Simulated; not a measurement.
Input deck for the program, then the block of the output on the nuclei.

The cell is an entry of the Crystallography Open Database (COD), relaxed with PBE at fixed cell and then changed (volume scaled by 0.97, ions relaxed).

```yaml
crystal:
  lattice:
    - [11.230396205, 0.0, 0.0]
    - [0.0, 3.9536538072, 0.0]
    - [0.0, 0.0, 11.0799316635]
  atoms:
    - { symbol: Bi, position: [0.4866482607, 0.25, 0.3250674315] }
    - { symbol: Bi, position: [0.0133517393, 0.75, 0.8250674315] }
    - { symbol: Bi, position: [0.9866482607, 0.25, 0.1749325685] }
    - { symbol: Bi, position: [0.5133517393, 0.75, 0.6749325685] }
    - { symbol: Bi, position: [0.3387531606, 0.75, 0.0319967105] }
    - { symbol: Bi, position: [0.1612468394, 0.25, 0.5319967105] }
    - { symbol: Bi, position: [0.8387531606, 0.75, 0.4680032895] }
    - { symbol: Bi, position: [0.6612468394, 0.25, 0.9680032895] }
    - { symbol: S, position: [0.2844639624, 0.25, 0.1921554191] }
    - { symbol: S, position: [0.2155360376, 0.75, 0.6921554191] }
    - { symbol: S, position: [0.7844639624, 0.25, 0.3078445809] }
    - { symbol: S, position: [0.7155360376, 0.75, 0.8078445809] }
    - { symbol: S, position: [0.5497739987, 0.75, 0.1291586996] }
    - { symbol: S, position: [0.9502260013, 0.25, 0.6291586996] }
    - { symbol: S, position: [0.0497739987, 0.75, 0.3708413004] }
    - { symbol: S, position: [0.4502260013, 0.25, 0.8708413004] }
    - { symbol: S, position: [0.3779606519, 0.75, 0.4437800873] }
    - { symbol: S, position: [0.1220393481, 0.25, 0.9437800873] }
    - { symbol: S, position: [0.8779606519, 0.75, 0.0562199127] }
    - { symbol: S, position: [0.6220393481, 0.25, 0.5562199127] }
kpoints:
  mp_grid: { grid: [3, 7, 3] }
scf:
  occupations: { method: fermi_dirac, width: 0.02 }
hamiltonian:
  xc: pbe
  pseudopotentials: { kind: paw }
output:
  forces: true
  stress: true
  populations: true
  efg:
    quadrupole_moments_barn: { Bi: -0.516, S: -0.0694 }
    contact_densities: true
relax:
  f_tol: 0.02
  max_steps: 60
```

```sh
dft run input.yaml --threads 2 --pin off --max-ram 5120MiB --backend cpu --events-out ev --progress --plain --runs-dir out
```

The run relaxes the ions first, and the block belongs to the relaxed positions.

Of the output, the block on the nuclei alone is shown; the set-up, the SCF iterations, energies, forces and stress are cut. One atom of each set with nearly equal values is shown.

```
--- PAW observables at the nuclei: V_zz in 10²¹ V/m², potentials from the cell's mean, atoms counted from 1 ---
  atom   1  Bi V_zz =    +5.438863   η = 0.8281   by run symmetry: allowed   C_q = -67.8597 MHz
            electrostatic potential = -17828.124098 V   contact ρ = 17906712.514608 e/Å³
  atom   5  Bi V_zz =   -16.677199   η = 0.1083   by run symmetry: allowed   C_q = +208.0785 MHz
            electrostatic potential = -17828.129957 V   contact ρ = 17906681.328059 e/Å³
  atom   9  S  V_zz =    -2.140016   η = 0.1450   by run symmetry: allowed   C_q = +3.5911 MHz
            electrostatic potential = -1636.346630 V   contact ρ = 19771.349781 e/Å³
  atom  13  S  V_zz =    -3.796060   η = 0.8731   by run symmetry: allowed   C_q = +6.3701 MHz
            electrostatic potential = -1636.300341 V   contact ρ = 19770.659958 e/Å³
  atom  17  S  V_zz =    -8.115072   η = 0.0542   by run symmetry: allowed   C_q = +13.6178 MHz
            electrostatic potential = -1636.429564 V   contact ρ = 19770.876293 e/Å³
```

The relaxation (6 steps) took 4.2 min of wall time (8 min of CPU time) and 1.5 GiB at its peak, on 2 threads of Intel Xeon Processor @ 2.50GHz (Skylake/Cascade Lake) (x86_64; 62 cores open to the job, memory cap 5.0 GiB, no GPU), a shared host with a load of 0.8 a core.

Spin–orbit coupling is left out, which by the program's warning shifts gradients at and beside heavy atoms such as Bi by some per cent, and by up to a factor of two.
